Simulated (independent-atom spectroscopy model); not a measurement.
Simulated characterisation of MgF₂

Density 3.15 g/cm³ (nominal value); formula mass 62.3 g/mol; mass fractions Mg 39.0 %, F 61.0 %.

**Core-loss edges.** Calculated core-loss signals from Born partial cross sections, each subshell integrated from its own tabulated edge; fine structure, white lines and giant resonances are missing. Listed are K, p, d and f edges from 35 to 3200 eV; where a pair is split by more than 0.35 of the window only the lower edge is given, and overlap of windows is ignored.

Conditions: 100 keV beam, collection semi-angle 50 mrad, window 200 eV.

```csv
edge (eV),assignment,relative intensity,cross section (b)
49,"Mg L2,3",100.0,361000
685,F K,1.6,2830
1303,Mg K,0.20,721
```

**Photon attenuation.** Calculated by the mixture rule from the Elam, Ravel and Sieber tables (narrow beam).

```
hν (keV)  μ/ρ (cm²/g)  half-value layer (mm)  photo (%)  coherent (%)  incoherent (%)
    1.78         1784                0.00123       99.9           0.1             0.0
   8.048        25.16                 0.0875       97.5           2.0             0.4
      10        13.22                  0.166       96.2           2.9             0.9
      30       0.6368                   3.46       64.3          12.0            23.7
      40       0.3629                   6.06       44.8          13.0            42.2
      50       0.2635                   8.35       30.0          12.1            57.9
   59.54       0.2189                   10.1       20.5          10.7            68.8
   122.1       0.1444                   15.2        3.0           4.2            92.8
     139       0.1374                   16.0        2.1           3.5            94.5
     626      0.07636                   28.8        0.0           0.3            99.6
```

**Electron-excited X-ray lines.** Calculated thin-foil intensities (RBEB ionisation, xraylib yields and rates) for an ideal detector. Only a fixed set of main lines is modelled (Kα, Kβ; from Sc Lℓ, Lη, Lα, Lβ1-4,6,15, Lγ1-3; from Gd Mα and Mβ, which are rough), and Siegbahn partners within 80 eV are merged at their weighted mean. Lines under 0.5 % are left out.

Conditions: 80 keV beam, spectrum up to 20 keV.

```
energy (keV)  assignment  relative intensity
       0.677     F Kα1,2               100.0
       1.254    Mg Kα1,2                64.5
```

**Photoelectron survey.** Simulated survey. Each area is atoms × Dirac-Hartree-Slater cross section × dipole angular factor (unpolarised light) × TPP-2M mean free path, with flat transmission and tabulated elemental binding energies, so there are no chemical shifts. The TPP-2M gap parameter is 10.8 eV. At this photon energy non-dipole terms are ignored and TPP-2M is extrapolated. Listed are full shells bound by more than 14 eV, with kinetic energy above 150 eV and area above 1 % of the strongest (a doublet is listed only if both partners pass the cuts on binding and kinetic energy, and then whole if its stronger partner passes 1 %); Auger lines and the 2s levels of N, O and F are left out, and shallow levels are bands in real solids.

Conditions: photon energy 2984.3 eV, 54.7° between source and analyser.

| binding energy (eV) | assignment | relative intensity |
| --- | --- | --- |
| 49.3 | Mg 2p | 2.5 |
| 88.6 | Mg 2s | 8.4 |
| 685.4 | F 1s | 88.2 |
| 1303.0 | Mg 1s | 100.0 |
